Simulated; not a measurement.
Ga$_{2}$Cu:
```
CELL_PARAMETERS angstrom
      2.76317     0.00000     0.00000
      0.00000     2.76317     0.00000
      0.00000     0.00000     5.69046
ATOMIC_POSITIONS crystal
  Ga 0.50000 0.50000 0.28376
  Ga 0.50000 0.50000 0.71624
  Cu 0.00000 0.00000 0.00000
```

Relaxed with LDA.

Decompose the optical modes at the zone centre into irreducible representations, and say which are infrared and Raman allowed.

Point group 4/mmm: Γ_opt = A1g + A2u + Eg + Eu. Infrared: A2u, Eu. Raman: A1g, Eg.

Assign frequencies (DFPT, DFT-LDA with PAW potentials).

Eg 75, Eu 152, A2u 198, A1g 250 cm⁻¹.

Space group P4/mmm. The workflow started from a Materials Project entry (that database holds measured and hypothetical structures alike); the Crystallography Open Database files this formula in space group No. 123, but the cells were not matched. Its standing as an ambient phase is unchecked. Symmetry was held in the LDA relaxation; of distortions, only those at the zone centre were tested. No spin polarisation was allowed. As this level gives no gap, phonon frequencies hold no LO–TO term and depend on the k-mesh and smearing (Fermi–Dirac, 0.1 eV here).

Potentials: the later of the program's two PAW sets.
